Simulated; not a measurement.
**Cr2F2N as a free-standing sheet: computed properties**

Cr₂F₂N:
```xyz
10
Lattice="3.0199 0.0000 0.0000 0.0000 5.3063 0.0000 0.0000 0.0000 35.0000" Properties=species:S:1:pos:R:3 pbc="T T F"
F      1.5100     4.4518    15.2469
Cr     1.5100     0.9223    16.4106
N      0.0000     0.0000    17.5000
Cr     1.5100     4.3840    18.5894
F      1.5100     0.8545    19.7531
F      0.0000     1.7987    15.2469
Cr     0.0000     3.5755    16.4106
N      1.5100     2.6532    17.5000
Cr     0.0000     1.7309    18.5894
F      0.0000     3.5077    19.7531
```
The run is spin-polarised; directions of the spins, atom by atom: 0 ↑ 0 ↑ 0 0 ↓ 0 ↓ 0.
The layer is periodic in x and y and isolated along z.

Method: plane-wave PAW PBE. Lattice and atoms are relaxed at this level; other levels are named.

**Structure**

| Property | Value |
|---|---|
| In-plane lattice | a = 3.020 Å, b = 5.306 Å |
| Distance between the outermost nuclei | 4.51 Å |

**Electronic structure**

| Quantity | Result |
|---|---|
| Electronic character | metallic |
| Work function | 5.02 eV |

**Magnetism**

| Quantity | Value |
|---|---|
| Magnetic order | antiferromagnetic |
| Net moment | 0.00 μB per atom |

Space group C2/m (M2XT2 MXene (fcc sites)-type). The layer was typed in or built on a layer type; whether it exists free-standing was not checked. The PBE relaxation kept the symmetry of its start, as lowered by the spin order; whether a distortion lowers the energy is not shown. Spin order of the final state: antiferromagnetic, chosen from 4 collinear starts compared on coarse meshes (ties went to the first, and starts can fall back to one state), not a proven ground state. The program gave a warning on the electronic state, which may not be the lowest. No Hubbard U is applied. The compound may be a true metal, but semilocal functionals without U, or a wrong spin order, can also close a gap.

Potentials: the later of the program's two PAW sets.
